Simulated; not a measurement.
Input:

RbCl (rock salt, Fm-3m), a = 6.6990 Å, b = 6.6990 Å, c = 6.6990 Å, α = 90.00°, β = 90.00°, γ = 90.00°; the cell used has 2 atoms.

This is the PBE-relaxed structure.

**Question.** All from DFT-PBE with PAW potentials, unless another level is named. Give the electronic dielectric constant ε∞ (DFPT).

**Answer.** 2.28.

**Question.** Predict the static dielectric constant ε0 (ions relaxed, cell fixed).

**Answer.** 5.72.

**Question.** Give the Born charges (a third of the trace).

**Answer.** Rb +1.17, Cl -1.17 e.

**Question.** Next, the Bader charges?

**Answer.** Rb +0.85, Cl -0.85 e.

The PBE relaxation kept the symmetry of its start; phonons on a q-mesh show no instability. Spin–orbit coupling is left out wherever it is not named.

Potentials: the later of the program's two PAW sets.
